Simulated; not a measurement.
### Question
Monolayer Ti3C2S2 (M3X2T2 MXene-type, P-3m1 in the vacuum cell, 7 atoms) is relaxed with PBE (plane waves, PAW). What in-plane lattice and thickness result?

### Answer
a = 3.149 Å; 8.05 Å between the outermost nuclei.

Electronic character: metallic. Work function: 6.24 eV. Highest zone-centre frequency: 19.30 THz. Dynamical stability at Γ: no clearly imaginary mode.

The layer was typed in or built on a layer type; whether it exists free-standing was not checked. The cell was relaxed with PBE under the symmetry of its start. No spin polarisation was allowed. As this level gives no gap, phonon frequencies hold no LO–TO term and depend on the k-mesh and smearing (Fermi–Dirac, 0.1 eV here).

Potentials: the later of the program's two PAW sets.
